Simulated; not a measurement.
A starting guess for HfIr$_{3}$:

```xyz
4
Lattice="-1.9681 1.9681 4.3839 1.9681 -1.9681 4.3839 1.9681 1.9681 -4.3839" Properties=species:S:1:pos:R:3 pbc="T T T"
Ir     0.0000     0.0000     4.3839
Ir     0.0000     1.9681     2.1920
Ir     1.9681     0.0000     2.1920
Hf     0.0000     0.0000     0.0000
```

**Question.** What pressure does PBEsol (plane waves, PAW) find here?

**Answer.** -23.8 GPa.

**Question.** Cell and atoms are relaxed under the start's symmetry. What changes?

**Answer.** The volume shrinks by 10.4 % and the energy changes by -228 meV/atom; space group I4/mmm. Structure at the end of this first relaxation, on a 12×12×12 k-mesh:
```xyz
4
Lattice="-1.9661 1.9661 3.9365 1.9661 -1.9661 3.9365 1.9661 1.9661 -3.9365" Properties=species:S:1:pos:R:3 pbc="T T T"
Ir     0.0000     0.0000     3.9365
Ir     0.0000     1.9661     1.9682
Ir     1.9661     0.0000     1.9682
Hf     0.0000     0.0000     0.0000
```

A made-up cell: these elements were put on the sites of a structure type; neither database checked (COD, Materials Project) lists it. COD files the formula under space group No. 221. Whether it is the stable phase at ambient conditions was not checked. The cell was relaxed with PBEsol under the symmetry of its start; whether a distortion lowers the energy is not shown. No spin polarisation was allowed. Scalar-relativistic: spin–orbit coupling is off unless named, which matters more the heavier the elements.

Potentials: the earlier of the program's two PAW sets. The files were generated under PBE; for other functionals the program regenerates the frozen cores, and for LDA and PBEsol the local potential too.
